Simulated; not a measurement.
A starting guess for TiB₂:

```
CELL_PARAMETERS angstrom
      3.00055     0.00000     0.00000
     -1.50027     2.59855     0.00000
      0.00000     0.00000     3.24888
ATOMIC_POSITIONS crystal
  Ti 0.00000 0.00000 0.00000
  B  0.33333 0.66667 0.50000
  B  0.66667 0.33333 0.50000
```

**Question.** What pressure does DFT-PBEsol with PAW potentials find here?

**Answer.** -1.3 GPa.

**Question.** Cell and atoms are relaxed under the start's symmetry. What changes?

**Answer.** The volume shrinks by 0.9 % and the energy changes by -6 meV/atom; space group P6/mmm. Structure at the end of this first relaxation, on a coarse k-mesh:
```
CELL_PARAMETERS angstrom
      3.01952     0.00000     0.00000
     -1.50976     2.61498     0.00000
      0.00000     0.00000     3.17930
ATOMIC_POSITIONS crystal
  Ti 0.00000 0.00000 0.00000
  B  0.33333 0.66667 0.50000
  B  0.66667 0.33333 0.50000
```

Symmetry was held in the PBEsol relaxation. No spin polarisation was allowed.

Potentials: the later of the program's two PAW sets.
